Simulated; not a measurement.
## Property card for BaTiHO$_{2}$

BaTiHO2:
```
CELL_PARAMETERS angstrom
      3.99408     0.00000     0.00000
      0.00000     3.99408     0.00000
      0.00000     0.00000     3.91383
ATOMIC_POSITIONS crystal
  Ba 0.50000 0.50000 0.50000
  Ti 0.00000 0.00000 0.00000
  O  0.50000 0.00000 0.00000
  O  0.00000 0.50000 0.00000
  H  0.00000 0.00000 0.50000
```
The run is spin-polarised; directions of the spins, atom by atom: 0 ↑ 0 0 0.

Space group P4/mmm (No. 123); conventional cell a = b = 3.9941 Å, c = 3.9138 Å, α = β = γ = 90.00°.

Method: DFT-PBEsol with PAW potentials. The cell and atoms are relaxed at this level. Other levels are named where they apply.

Cell and energy:

```yaml
volume_per_atom: 12.49 Å³
density: 5.80 g/cm³
Formation energy from the elements (no fitted shifts): -2.28 eV/atom
```

Electronic structure:

```yaml
electronic_character: metallic (no gap)
Density of states at the Fermi level: 0.34 states/eV per atom (mean over ±0.08 eV)
```

Magnetism:

```yaml
magnetic_order: ferromagnetic
net_moment: 0.12 μB per atom
```

Mechanics:

```yaml
Bulk modulus (Birch–Murnaghan fit): 126 GPa
Pressure derivative B′: 4.6
```

The start of the workflow was typed in or built on a structure type; neither database checked (COD, Materials Project) lists it. Whether it is the stable phase at ambient conditions was not checked. The PBEsol relaxation kept the symmetry of its start; its stability against distortions is not shown here. Magnetic state: ferromagnetic, chosen from 4 collinear starts compared on coarse meshes (ties went to the first, and starts can fall back to one state), not a proven ground state. No Hubbard U is applied. The compound may be a true metal, but semilocal functionals without U, or a wrong spin order, can also close a gap. The references are the lowest solids computed at this level, not always the standard phases (solids in place of the gases). Scalar-relativistic: spin–orbit coupling is off unless named, which matters more the heavier the elements.

Potentials: the earlier of the program's two PAW sets. The files were generated under PBE; for other functionals the program regenerates the frozen cores, and for LDA and PBEsol the local potential too.
